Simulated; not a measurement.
ZrAl3 (Cu3Au type, Pm-3m) at seven volumes, plane-wave PAW LDA, scaled uniformly. One row is withheld.

| V (Å³/atom) | P (GPa) |
|---|---|
| 14.980 | 12.95 |
| 15.474 | 7.97 |
| 15.968 | ? |
| 16.462 | 0.00 |
| 16.956 | -3.17 |
| 17.450 | -5.88 |
| 17.944 | -8.20 |

Q: Fit the shown pressures and predict the withheld one.

A: P = (3/2)B₀(x^(7/2) − x^(5/2))[1 + (3/4)(B′ − 4)(x − 1)] with x = (V₀/V)^(2/3). Least squares on the six rows gives V₀ = 16.462 Å³/atom, B₀ = 113 GPa, B′ = 4.06. At V = 15.968, x = 1.0205 and P = 3.66 GPa. The run itself gave 3.68 GPa.

The first step of the workflow began from a Materials Project structure, measured or hypothetical; the Crystallography Open Database copy checked does not list it. COD files the formula under space group No. 139, so this cell is another polymorph or a model. This Cu3Au-type (L1₂) order is known for ZrAl3 as a metastable precipitate in aluminium alloys. Symmetry was held in the LDA relaxation; of distortions, only those at the zone centre were tested. No spin polarisation was allowed.

Potentials: the later of the program's two PAW sets.
